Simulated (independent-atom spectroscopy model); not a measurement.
**X-ray reflectivity of WSe₂ / GaP / Sc / TaN / Si**

Calculated: specular X-ray reflectivity by Parratt recursion with Névot-Croce roughness and Henke factors; no beam divergence or background; θ is the grazing angle of incidence, not 2θ. Photon energy 17479.3 eV; layers from the top.

```tsv
layer	density (g/cm³)	thickness (nm)	roughness of its top (nm)
WSe₂	7.96	7.97	0.75
GaP	3.86	3.13	0.69
Sc	2.79	2.74	0.56
TaN	12.31	19.4	0.91
Si	2.33	substrate	0.99
```

```csv
θ (°),log₁₀ R
0.06,-0.03
0.07,-0.03
0.08,-0.04
0.09,-0.05
0.1,-0.05
0.11,-0.06
0.12,-0.08
0.13,-0.09
0.14,-0.12
0.15,-0.16
0.16,-0.27
0.17,-0.71
0.18,-0.93
0.19,-0.29
0.2,-0.22
0.21,-0.27
0.22,-0.43
0.23,-0.79
0.24,-1.00
0.25,-1.08
0.26,-1.42
0.27,-1.94
0.28,-2.03
0.29,-2.14
0.3,-2.50
0.31,-2.13
0.32,-1.74
0.33,-1.63
0.34,-1.74
0.35,-2.09
0.36,-2.80
0.37,-3.33
0.38,-2.86
0.39,-2.93
0.4,-3.74
0.41,-3.58
0.42,-2.72
0.43,-2.43
0.44,-2.38
0.45,-2.50
```

The reflectivity stays below one half from 0.22° on. Away from its ends the grid shows 4 minima deeper than 0.02 in log₁₀ R, and log₁₀ R is -2.5 at 0.45°.
